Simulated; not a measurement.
## GeBr$_{2}$: input and output

The input, for the program (plane waves, PAW):

```yaml
crystal:
  lattice:
    - [1.917087, 3.320488, 0.0]
    - [-1.917087, 3.320488, 0.0]
    - [0.0, 0.0, 6.210806]
  atoms:
    - { symbol: Ge, position: [0.0, 0.0, 0.0] }
    - { symbol: Br, position: [0.3333, 0.3334, 0.25] }
    - { symbol: Br, position: [0.3334, 0.3333, 0.75] }
  symmetry: { tolerance: 0.0003 }
kpoints:
  mp_grid: { grid: [8, 8, 4], shift: [0, 0, 0] }
  band_path:
    path:
      - [0.0, 0.0, 0.0]
      - [6.2e-07, -0.5, 0.0]
      - [0.33333395, -0.33333333, 0.0]
      - [0.0, 0.0, 0.0]
      - [0.0, 0.0, 0.5]
      - [6.2e-07, -0.5, 0.5]
      - [0.33333395, -0.33333333, 0.5]
      - [0.0, 0.0, 0.5]
      - [6.2e-07, -0.5, 0.5]
      - [6.2e-07, -0.5, 0.0]
      - [0.33333395, -0.33333333, 0.5]
    npoints: 6
magnetization:
  spin_polarized: false
scf:
  occupations: { method: fermi_dirac }
  lower_state_search: "off"
  max_iter: 200
hamiltonian:
  pseudopotentials: { kind: paw }
  xc: r2scan
basis:
  ecutwfc: 500
  fft_grid_basis: typed
output:
  forces: true
  stress: true
  eigenvalues: true
  bader: true
  populations: true
  elf: true
  write_potential: true
  volumetric_format: npy
  dos:
    e_range: [-12, 8]
    de: 0.05
    projected: { site_lists: { Br: [Br], Ge: [Ge] } }
checkpoint:
  read: saved_state
```

The saved state is an earlier solution for the same cell, perhaps on another mesh. 

Parts of the output:

```
SCF iter   1: F=-9889.2088 eV  Δρ=5.16e-4  dr2=3.38e-4  dr2_τ=5.28e-4
SCF iter   2: F=-9889.2090 eV  Δρ=2.46e-4  dr2=4.09e-5  dr2_τ=1.86e-5
SCF iter   3: F=-9889.2090 eV  Δρ=7.54e-5  dr2=3.91e-6  dr2_τ=9.18e-7
SCF iter   4: F=-9889.2090 eV  Δρ=1.98e-5  dr2=3.08e-7  dr2_τ=1.60e-8
SCF iter   5: F=-9889.2090 eV  Δρ=8.86e-6  dr2=4.50e-8  dr2_τ=2.03e-8
Free energy (F): -9889.2090 eV
Harris-Foulkes:  -9889.2090 eV  (|F-HF|=3.59e-8)
Internal energy: -9889.2090 eV  (E = F + TS)
E sigma→0 (E₀):  -9889.2090 eV
Entropy (-TS):    0.0000 eV (-0.001 meV/atom)
Fermi energy:    6.2213 eV
--- Per-component energies (eV) ---
  E_band       = -221.7249
  E_kinetic    = 381.4497
  E_local      = -3419.6319  (includes V_loc(G=0)·N_el)
  E_nonlocal   = 554.1088
  E_hartree    = 1438.5891
  E_xc         = -571.6300
  E_vxc        = -298.3470  (∫ρ·V_xc dr)
  E_paw        = -6566.6411  (= ΣΔE_a)
  E_vpaw       = -331.8493  (= ΣTr[D̂ρ^β])
  E_aug_tail   = 0.0000  (compensation charges beyond the density's cutoff)
  E_vtau       = 15.3669  (kinetic-family band-sum trace: ∫τ·v_τ [+ j·A + Jᵃ·Aᵃ] dr)
  E_ewald      = -1704.0515
  E_core_change = -1.4022  (= ΣΔE_core)
  E_smearing   =  0.0000  (= −TS)
--- Stress (GPa, compression-positive) ---
        5.6707       0.0000       0.0000
        0.0000       5.6707       0.0000
        0.0000       0.0000      19.7944
  P = ⅓ Tr σ = 10.3786 GPa (103.786 kbar)
--- Bader charges: 3 sites ---
  site symbol  charge [e]  shift [e]
     0     Ge      0.9833     0.0002
     1     Br     -0.4917     0.0001
     2     Br     -0.4917     0.0001
```

Origin: a known structure type with other elements, at an estimated volume, so it need not be a known compound.

The run behind this (3 atoms in its input) took 40 s (wall time) on one thread (processor not recorded). The program was a development build.
